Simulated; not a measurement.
# MoSi2 (MoSi2 type, space group I4/mmm): scan of one atom of the cell

MoSi2 (MoSi2 type, space group I4/mmm)

```yaml
crystal:
  lattice:
    - [-1.60850, 1.60850, 3.93661]
    - [1.60850, -1.60850, 3.93661]
    - [1.60850, 1.60850, -3.93661]
  atoms:
    - { symbol: Mo, position: [0.00000, 0.00000, 0.00000] }
    - { symbol: Si, position: [0.33511, 0.33511, 0.00000] }
    - { symbol: Si, position: [0.66489, 0.66489, 0.00000] }
```

In each cell atom 2 (Si, nearest neighbour Si at 2.596 Å; its periodic images, 3.2 Å or more away, move with it) moves by s·(0.577, 0.577, 0.577) (along Cartesian [111]), the rest being held.

These are PBE (plane waves to 420 eV, PAW, scalar-relativistic) values and carry that method's errors. k mesh 16×16×16 (Γ-centred), Fermi-Dirac smearing 0.05 eV. Energies are smeared free energies. Compression counts positive. Left out: 1 of 11 points, with atoms too close for the PAW data. With partly filled bands, energies and forces of such displacements shift with the k mesh and the smearing. F∥ is the force on the atom along that direction. F⊥ is the part of the force across the line. MoSi2 is run without spin polarisation. MoSi2 was relaxed with its symmetry unable to fall. The PAW data are the program's earlier set. ΔE is measured from the undisplaced structure.

```
s (Å)   ΔE (eV/cell)  |F⊥| (eV/Å)  F∥ (eV/Å)  P (GPa)
------  ------------  -----------  ---------  -------
-0.780         3.687        0.451     13.596     34.6
-0.624         2.030        0.745      8.135     20.0
-0.468         1.034        0.751      4.907     10.1
-0.312         0.437        0.591      2.879      3.8
-0.156         0.108        0.326      1.382      0.5
0.000          0.000        0.002     -0.001      0.0
0.156          0.119        0.360     -1.591      2.2
0.312          0.526        0.704     -3.744      7.5
0.468          1.340        0.956     -6.923     16.3
0.624          2.773        0.979    -11.800     29.4
```

Summary:

- Energy at s = 0.624 Å = 2773 meV/cell
- Force along the line at s = -0.780 Å = 13.6 eV/Å
- Symmetry of the curve = not even: the positive side lies higher at ±0.624 Å
- Shape of the curve = a single well with its minimum at or next to zero displacement
- Force constant k = d²E/ds² at s = 0 (finite differences) = 9.17 eV/Å²
- Harmonic estimate at the end of the scan = ½ks² = 1785 meV/cell against the computed 2773 meV/cell, so the well is stiffer than harmonic there

(A displaced cell: forces are minus the slopes of the energy, force constants its curvatures, and phonons follow from these.)
